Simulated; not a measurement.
MgO in space group P4_2/mmc (No. 131; Mg on 2c, O on 2e) at seven volumes, the unnamed program at the PBE level (PAW), shape and atoms relaxed at each. One row is withheld.

```csv
V (Å³/atom),P (GPa),gap on the k-mesh (eV)
11.255,11.53,1.59
11.626,7.10,1.44
11.997,3.29,1.29
12.368,0.01,1.16
12.740,?,?
13.111,-5.29,0.93
13.482,-7.40,0.82
```

**Question.** Fit the shown pressures and predict the withheld one.

**Answer.** P = (3/2)B₀(x^(7/2) − x^(5/2))[1 + (3/4)(B′ − 4)(x − 1)] with x = (V₀/V)^(2/3). Least squares on the six rows gives V₀ = 12.369 Å³/atom, B₀ = 102 GPa, B′ = 3.91. At V = 12.740, x = 0.9805 and P = -2.85 GPa. The run itself gave -2.84 GPa.

**Question.** Do the same for the gap.

**Answer.** A parabola in y = ln(V/V₀) gives E_g = 1.16 + (-4.2)y + (3)y² eV; at y = 0.0296 that is 1.04 eV. The run gave 1.04 eV.

A made-up cell: these elements were put on the sites of a structure type; neither database checked (COD, Materials Project) lists it. It is not the phase usual at ambient conditions (space group No. 225). Symmetry was held in the PBE relaxation; its stability against distortions is not shown here.

Potentials: the later of the program's two PAW sets.
